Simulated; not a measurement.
Calculated Bi-209 NMR of the central transition for Bi2S3

Cell: a COD entry (listed for 8.3 GPa) whose atoms were relaxed with PBE, the cell held.

```cif
data_Bi2S3
_symmetry_space_group_name_H-M 'Pnma'
_symmetry_Int_Tables_number 62
_cell_length_a 10.6590
_cell_length_b 3.8525
_cell_length_c 10.5100
_cell_angle_alpha 90.000
_cell_angle_beta 90.000
_cell_angle_gamma 90.000
loop_
_atom_site_label
_atom_site_type_symbol
_atom_site_symmetry_multiplicity
_atom_site_Wyckoff_symbol
_atom_site_fract_x
_atom_site_fract_y
_atom_site_fract_z
Bi1 Bi 4 c 0.9915 0.2500 0.6776
Bi5 Bi 4 c 0.3214 0.2500 0.4724
S9 S 4 c 0.0516 0.2500 0.1285
S13 S 4 c 0.3748 0.2500 0.0594
S17 S 4 c 0.2233 0.2500 0.7960
```

One atom of each set is listed.

Computed with an electronic-structure code: DFT, PBE, plane waves and PAW, scalar-relativistic, 420 eV cutoff, Γ-centred 3×7×3 k-points, Fermi–Dirac smearing 0.02 eV.

Bi-209 has I = 9/2 and Q = -516.0 mb (Pyykkö 2018); at 35.2 T its Larmor frequency is ν₀ = 245.1 MHz (from the bare nuclear moment; shielding lowers the observed one by a per cent or two). Only the quadrupole interaction is simulated: positions count from each site's isotropic chemical shift, and shift anisotropy, dipolar and J coupling are left out.

Question: Give C_Q, η, the quadrupolar product P_Q = |C_Q|(1 + η²/3)^½, the second-order isotropic shift and the breadth of the pattern (static powder) for each Bi site.

Answer: 

```csv
site,first shell,C_Q (MHz),η,P_Q (MHz),δ_QIS (ppm),breadth (kHz)
Bi1,7 S at 2.70–2.87 Å,48.2,0.08,48.2,-53.8,73.6
Bi5,7 S at 2.67–2.99 Å,111,0.28,113,-294,456
```

δ_QIS = −(ν_Q²/30ν₀²)[I(I+1) − 3/4](1 + η²/3) × 10⁶ ppm with ν_Q = 3|C_Q|/[2I(2I−1)]; it falls as 1/B₀² in ppm, and the breadth as 1/B₀ in kHz.

At this cell the PBE pressure is 11 GPa, so with PBE the cell would grow if it were relaxed. Spin–orbit coupling is left out, which by the program's warning shifts gradients at and beside heavy atoms such as Bi by some per cent, and by up to a factor of two. Newer work puts Q(²⁰⁹Bi) near −420 mb, which would lower these couplings by about a fifth.

The relaxation (5 steps) took 3.5 min of wall time (6.8 min of CPU time) and 1.3 GiB at its peak, on 2 threads of Arm Neoverse N1 (aarch64; 40 cores open to the job, memory cap 5.0 GiB, no GPU), a shared host with a load of 0.6 a core.
